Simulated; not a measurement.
PtS:
Space group P4₂/mmc (No. 131); a = b = 3.475 Å, c = 6.067 Å, α = β = γ = 90.00°

```
atom  site  symmetry       x       y       z
----  ----  --------  ------  ------  ------
Pt      2c      mmm.  0.0000  0.5000  0.0000
S       2e      -4m2  0.0000  0.0000  0.2500
```

Relaxed at zero pressure with PBEsol (plane waves, PAW).

Q: The volume is lowered by 3 % and shape and atoms relax at that volume. What pressure results, and how do the axes share the change?

A: 4.5 GPa; a -1.5 %, b -1.5 %, c 0.1 %; the energy rises by 7 meV/atom.

Q: The gap sampled on the k-mesh is 0.52 eV before. And after?

A: 0.60 eV.

Q: Give the new structure.

A: 
Space group P4₂/mmc (No. 131); a = b = 3.4216 Å, c = 6.0713 Å, α = β = γ = 90.00°

```json
[
 {"atom": "Pt", "site": "2c", "symmetry": "mmm.", "x": "0.0000", "y": "0.5000", "z": "0.0000"},
 {"atom": "S", "site": "2e", "symmetry": "-4m2", "x": "0.0000", "y": "0.0000", "z": "0.2500"}
]
```

The phase is kept; no other phase was compared at this pressure.

Space group P4_2/mmc. The first step of the workflow began from a Materials Project structure, measured or hypothetical; the Crystallography Open Database files this formula in space group No. 131, but the cells were not matched. Its standing as an ambient phase is unchecked. The PBEsol relaxation kept the symmetry of its start; whether a distortion lowers the energy is not shown. No spin polarisation was allowed. Scalar-relativistic: spin–orbit coupling is off unless named, which matters more the heavier the elements.

Potentials: the later of the program's two PAW sets.
